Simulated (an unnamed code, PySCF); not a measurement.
A design asks for atomisation energy 170 to 240 kcal/mol (CCSD(T)/CBS(cc-pV(Q+d)Z,cc-pV(5+d)Z) + [CCSDT(Q) - CCSD(T)]/cc-pV(D+d)Z + core + X2C, the unnamed code); dipole moment 1.2 to 1.7 D (PBE/def2-TZVPD, PySCF). Which of the computed substances qualify?

This is not unique; one that fits is 

| substance | atomisation energy | dipole moment | conditions |
|---|---|---|---|
| AlCl2 (SMILES [Cl][Al][Cl], multiplicity 2) | 194.1 kcal/mol | 1.41 D | electronic, to ground-state atoms. No spin-orbit coupling; gas phase, geometry r2SCAN-D4/def2-TZVP |

Stability and synthesis are not judged here.
